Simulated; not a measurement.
LiAu4Se4Cl4O12: field gradients at two levels of theory

Cell: a computed structure from the Materials Project (it need not be an observed phase), atoms as given.

```yaml
crystal:
  lattice:
    - [4.48472, 0.00000, 0.00000]
    - [-0.65233, 10.11290, 0.00000]
    - [-0.08411, -1.74983, 10.86014]
  atoms:
    - { symbol: Li, position: [0.03416, 0.36943, 0.45900] }
    - { symbol: Se, position: [0.28514, 0.85923, 0.72901] }
    - { symbol: Se, position: [0.79673, 0.70939, 0.08652] }
    - { symbol: Se, position: [0.21126, 0.29450, 0.91041] }
    - { symbol: Se, position: [0.73600, 0.12250, 0.27129] }
    - { symbol: Au, position: [0.99103, 0.57300, 0.80551] }
    - { symbol: Au, position: [0.01980, 0.99913, 0.99599] }
    - { symbol: Au, position: [0.99377, 0.42474, 0.19464] }
    - { symbol: Au, position: [0.02415, 0.99426, 0.49783] }
    - { symbol: Cl, position: [0.68762, 0.50151, 0.36182] }
    - { symbol: Cl, position: [0.30526, 0.49391, 0.64363] }
    - { symbol: Cl, position: [0.77157, 0.18994, 0.55614] }
    - { symbol: Cl, position: [0.28673, 0.80683, 0.44273] }
    - { symbol: O, position: [0.35733, 0.94451, 0.87683] }
    - { symbol: O, position: [0.30537, 0.35928, 0.06269] }
    - { symbol: O, position: [0.96678, 0.75464, 0.74483] }
    - { symbol: O, position: [0.93752, 0.16744, 0.92228] }
    - { symbol: O, position: [0.93295, 0.39266, 0.86641] }
    - { symbol: O, position: [0.08729, 0.82657, 0.06578] }
    - { symbol: O, position: [0.68524, 0.63852, 0.93689] }
    - { symbol: O, position: [0.02481, 0.25244, 0.27959] }
    - { symbol: O, position: [0.08964, 0.98775, 0.67883] }
    - { symbol: O, position: [0.05817, 0.60505, 0.13043] }
    - { symbol: O, position: [0.68762, 0.05651, 0.11820] }
    - { symbol: O, position: [0.96021, 0.00126, 0.31510] }
```

Atom numbers follow the list; atoms alike are taken as one site, whose name carries the number of the first.

First run. All values are calculated (DFT, PBE, plane waves and PAW, scalar-relativistic, 420 eV cutoff, Γ-centred 7×3×3 k-points, Fermi–Dirac smearing 0.05 eV), not measured.

```
site  atom  V_zz (10²¹ V/m²)     η
  Li     1             -0.14  0.89
 Se2     2             -30.0  0.08
 Se3     3             -29.9  0.12
 Se4     4             -29.6  0.11
 Se5     5             -30.2  0.08
 Au6     6             -4.30  0.26
 Au7     7              4.29  0.44
 Au8     8              4.59  0.69
 Au9     9            -10.33  0.32
Cl10    10              22.7  0.20
Cl13    13              30.5  0.05
 O18    18             15.57  0.88
 O21    21             13.97  0.80
 O25    25             14.23  0.92
```

Second run. The same atoms and settings, except that the functional is r2SCAN, the cutoff is 500 eV and the mesh is 8×4×3.

Task: What does the second run give?

Result: 

```json
{"site": "Li", "atom": "1", "V_zz": "-0.14", "η": "0.79", "change of V_zz": "0.00"}
{"site": "Se2", "atom": "2", "V_zz": "-32.0", "η": "0.06", "change of V_zz": "-2.04"}
{"site": "Se3", "atom": "3", "V_zz": "-31.8", "η": "0.11", "change of V_zz": "-1.90"}
{"site": "Se4", "atom": "4", "V_zz": "-31.5", "η": "0.09", "change of V_zz": "-1.85"}
{"site": "Se5", "atom": "5", "V_zz": "-32.1", "η": "0.07", "change of V_zz": "-1.93"}
{"site": "Au6", "atom": "6", "V_zz": "2.45", "η": "0.72", "change of V_zz": "–"}
{"site": "Au7", "atom": "7", "V_zz": "-4.36", "η": "0.52", "change of V_zz": "–"}
{"site": "Au8", "atom": "8", "V_zz": "-6.65", "η": "0.72", "change of V_zz": "–"}
{"site": "Au9", "atom": "9", "V_zz": "-5.20", "η": "0.50", "change of V_zz": "+5.13"}
{"site": "Cl10", "atom": "10", "V_zz": "21.9", "η": "0.19", "change of V_zz": "-0.82"}
{"site": "Cl13", "atom": "13", "V_zz": "29.9", "η": "0.02", "change of V_zz": "-0.51"}
{"site": "O18", "atom": "18", "V_zz": "16.10", "η": "0.88", "change of V_zz": "+0.53"}
{"site": "O21", "atom": "21", "V_zz": "14.66", "η": "0.79", "change of V_zz": "+0.69"}
{"site": "O25", "atom": "25", "V_zz": "14.85", "η": "0.92", "change of V_zz": "+0.62"}
```

The largest change of V_zz along a kept axis is on Au9, from -10.33 to -5.20. In per cent, |V_zz| changes by +6 to +7 on Se, -50 on Au, -4 to -2 on Cl, +3 to +5 on O (all sites that start above 2, bar those whose gradient vanishes or changes sign or whose main axis turns by over 40°). Where |V_zz| stays above 0.1 and the axes keep their order, η moves most on Au9, from 0.32 to 0.50. On Au8, Au6, Au7 the largest principal value lies along another axis in the second run, so the two V_zz can't be compared directly. The table leaves out 11 of the 25 sites, with |V_zz| up to 24.41; their tensors move by 0.80 at most along any direction. The statements above cover all sites.

Spin–orbit coupling is left out, which by the program's warning shifts gradients at and beside heavy atoms such as Au by some per cent, and by up to a factor of two.
For the first run: With these PAW files V_zz is typically within 2 to 3 % of all-electron values, but misses above 10 % occur on Li.
For the second run: At this cell the principal stresses reach 5 GPa in size with r2SCAN, which can matter for small gradients. The largest force is 1.1 eV/Å, so the atoms aren't at the calculated equilibrium and relaxing them would move these values. With these PAW files V_zz is typically within 2 to 3 % of all-electron values, but misses above 10 % occur on Au, Li.

Of two timed runs behind this (inputs of 25 atoms), the shorter took 7.2 min of wall time and the longer 20 min, on 2 threads of Arm Neoverse N1. Launch command: `dft run input.yaml --threads 2 --pin off --max-ram 5120MiB --backend cpu --events-out ev --progress --plain --runs-dir out`. The hosts were shared, and the program was a development build.
